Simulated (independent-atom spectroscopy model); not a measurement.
Simulated ion backscattering from a thin film (Rutherford cross sections with L'Ecuyer screening, mean atomic weights, no energy loss or resonances); ideal resolution, and atoms about as light as the ion give no peak. Conditions: 2 MeV ⁴He ions, scattering angle 150°.

**Question.** Which composition gives this spectrum?

```tsv
energy (keV)	relative intensity
1581	100.0
1614	47.6
1824	86.1
```

In this model the signal per atom, relative to the largest, is 0.194 for the peak at 1581, 0.221 for the peak at 1614, 1.00 for the peak at 1824.

A. Dy₂Ga₃Cu
B. Dy₃Ga₄Cu₂
C. Dy₂Ga₅Cu₁₂
D. DyGaCu

**Answer.** C. Assignments: 1581 Cu, 1614 Ga, 1824 Dy. Intensity over signal per atom gives Cu 100.0/0.194 ≈ 520, Ga 47.6/0.221 ≈ 220, Dy 86.1/1.00 ≈ 86, in the ratio 12 : 5 : 2.
